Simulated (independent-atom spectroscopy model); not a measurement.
**Angle-resolved photoemission from 5.5 nm CaF₂ on SrTiO₃**

Simulated: angle-resolved photoelectron peak ratio of a uniform film on a substrate, with effective attenuation lengths from TPP-2M inelastic mean free paths (nominal band gaps) corrected for elastic scattering by the single-scattering albedo, Dirac-Hartree-Slater cross sections, magic-angle geometry in the dipole approximation. Angles are from the surface normal. Film CaF₂ (2.91 g/cm³) on SrTiO₃ (5.12 g/cm³), photon energy 9251.7 eV, peaks Ca 1s (film) and Ti 1s (substrate).

Attenuation lengths: 11.1 nm for the film peak in the film, 9.33 nm for the substrate peak in the film and 5.83 nm in the substrate.

The ratio is R = R∞·[1 − exp(−d/(L_f cos θ))]/exp(−d/(L_s cos θ)), with L_f and L_s the first two lengths and R∞ = 1.813 the ratio of the bulk signals, which holds the third.

```csv
emission angle (°),film/substrate ratio
0,1.28
10,1.31
20,1.39
30,1.56
40,1.87
45,2.10
50,2.44
55,2.93
```
